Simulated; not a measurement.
## Property card for IrC

IrC:
```cif
data_CIr
_chemical_formula_sum 'Ir1 C1'
_space_group_name_H-M_alt 'P 1'
_space_group_IT_number 1
_cell_length_a 3.25271
_cell_length_b 3.25271
_cell_length_c 3.25271
_cell_angle_alpha 60.000
_cell_angle_beta 60.000
_cell_angle_gamma 60.000
loop_
_space_group_symop_operation_xyz
  'x, y, z'
loop_
_atom_site_label
_atom_site_type_symbol
_atom_site_fract_x
_atom_site_fract_y
_atom_site_fract_z
_atom_site_occupancy
Ir1 Ir 0.00000 0.00000 0.00000 1
C1 C 0.25000 0.25000 0.25000 1
```

Space group F-43m (No. 216), zinc blende; conventional cell a = b = c = 4.6000 Å, α = β = γ = 90.00°.

Method: r²SCAN (plane waves, PAW). The cell and atoms are relaxed at this level. Other levels are named where they apply.

Cell and energy:

- Volume per atom: 12.17 Å³
- Density: 13.94 g/cm³
- Formation energy from the elements (no fitted shifts): 0.48 eV/atom

Electronic structure:

Electronic character: metallic (no gap)
Density of states at the Fermi level: 0.32 states/eV per atom (mean over ±0.08 eV)
Gap with spin–orbit coupling: none (metallic)

Mechanics:

Bulk modulus (Birch–Murnaghan fit): 291 GPa
Pressure derivative B′: 4.4
Elastic constants (relaxed ions, GPa): C11 = 368, C12 = 253, C44 = 116
Mechanical stability: stable (all eigenvalues of C positive)
Hill bulk and shear moduli: 291 and 87.5 GPa
Young's modulus: 239 GPa
Poisson's ratio: 0.36
Debye temperature from the elastic constants: 365 K

The start of the workflow was typed in or built on a structure type; neither database checked (COD, Materials Project) lists it. Its standing as an ambient phase is unchecked. The cell was relaxed with r²SCAN under the symmetry of its start; whether a distortion lowers the energy is not shown. No spin polarisation was allowed. Its formation energy is positive at this level, so the cell may be metastable or incomplete. As this level gives no gap, shear constants depend on the k-mesh and smearing (Fermi–Dirac, 0.1 eV here). The references are the lowest solids computed at this level, not always the standard phases. Scalar-relativistic: spin–orbit coupling is off unless named, which matters more the heavier the elements.

Potentials: the earlier of the program's two PAW sets. The files were generated under PBE; for other functionals the program regenerates the frozen cores, and for LDA and PBEsol the local potential too.
